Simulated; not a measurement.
# What DFT gives for LuHg

```
Hg Lu
1.0
     0.00000    3.04753    3.04753
     3.04753    0.00000    3.04753
     3.04753    3.04753    0.00000
Hg Lu
1 1
Cartesian
  0.0000 0.0000 0.0000
  3.0475 3.0475 3.0475
```

The numbers come from plane-wave PAW DFT: r2SCAN, no spin polarisation, 500 eV, 10×10×10 Γ-centred k points, fermi-dirac occupations (width 0.1 eV). Nothing was relaxed.

Q: Metal or insulator?

A: It is a metal, with about 1.7 states/eV a cell as the mean within 0.25 eV of the Fermi level, mostly Lu d (74 %).

Q: Is the cell too large or too small?

A: The pressure is -3.2 GPa (compression positive), so with the atoms held at these fractions the cell would first shrink.

Q: Is it stable against the elements?

A: -0.24 eV an atom against the elements' usual phases (free molecules for gases, crystals otherwise, with no correction for O₂ or N₂), so it is bound against them; other compounds may still compete. Relaxing would lower it.

Q: How is the charge shared?

A: Bader charges in e: Lu +1.65, Hg -1.65. In the mean Lu gives up most and Hg takes most.

Q: What do density and ELF say about some of the short contacts?

A: Hg–Lu at 3.05 Å: least valence density 0.19 e/Å³ and ELF 0.13 there. These are pseudo-fields; inside the PAW spheres they differ from the all-electron ones.

Origin: a known structure type with other elements, at an estimated volume, so it need not be a known compound.

Cost: the run behind this (2 atoms in its input) needed 31 s of wall time on one thread (processor not recorded). The command was `dft run input.yaml --threads 1 --pin off --max-ram 2560MiB --backend cpu --events-out ev --progress --plain --runs-dir out`. The program was a development build.
